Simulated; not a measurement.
**Response of TiRe to small distortions**

```xyz
2
Lattice="3.1081 0.0000 0.0000 0.0000 3.1081 0.0000 0.0000 0.0000 3.1081" Properties=species:S:1:pos:R:3 pbc="T T T"
Ti    1.5540    1.5540    1.5540
Re    0.0000    0.0000    0.0000
```

Atoms are numbered in the order listed.

Structure from Materials Project entry mp-2179 (possibly hypothetical), not relaxed further.

Spin polarisation is left out, and whether a magnetic state lies lower isn't shown here.

No spin–orbit coupling, which matters for the heavy atoms here.

These are results of DFT, r2SCAN, all-electron PAW with datasets made for the crystal, scalar-relativistic, not measurements.

Sampling and basis: a Γ-centred 12×12×12 k mesh, Fermi–Dirac smearing of 0.05 eV, cutoff 280 eV (chosen by the program for this cell), no spin polarisation.

The unchanged cell is at -1.32 GPa, so energy changes include a term −P ΔV where the volume moves.

In a metal, stresses and small energies carry noise from the k mesh.

x, y and z are the Cartesian axes of the cell as listed; fractional coordinates follow a strain, and an engineering shear is twice the off-diagonal strain component.

Q: One change gave: energy change +8 meV/atom; stress change (xx, yy, zz, yz, xz, xy) 8.79, 8.79, 5.23, 0.00, 0.00, 0.00 GPa, compression positive. Which change was it?
A. atom 2 (Re) moved by (0.0000, 0.0000, 0.0500) Å
B. z strained by -1 % at fixed volume
C. x and y strained by -1.5 %, z held

A: C. For z strained by -1 % at fixed volume: energy change +1 meV/atom; stress change (xx, yy, zz, yz, xz, xy) -0.93, -0.93, 2.08, 0.00, 0.00, 0.00 GPa, compression positive. For atom 2 (Re) moved by (0.0000, 0.0000, 0.0500) Å: energy change +7 meV/atom; stress change (xx, yy, zz, yz, xz, xy) 0.32, 0.32, -0.06, 0.00, 0.00, 0.00 GPa, compression positive; change of the force on Re2 (0.000, 0.000, -0.528) eV/Å.

Q: What force constant does this one finite step give for Re2 along its displacement (all its periodic images move with it)?

A: k = −ΔF·u/|u|² = 10.57 eV/Å², so the force pulls the atom back.

Timing: 4 timed runs behind this (inputs of 2 atoms) took 18 s to 1.8 min of wall time each, on one thread (processor not recorded). The program was a development build.
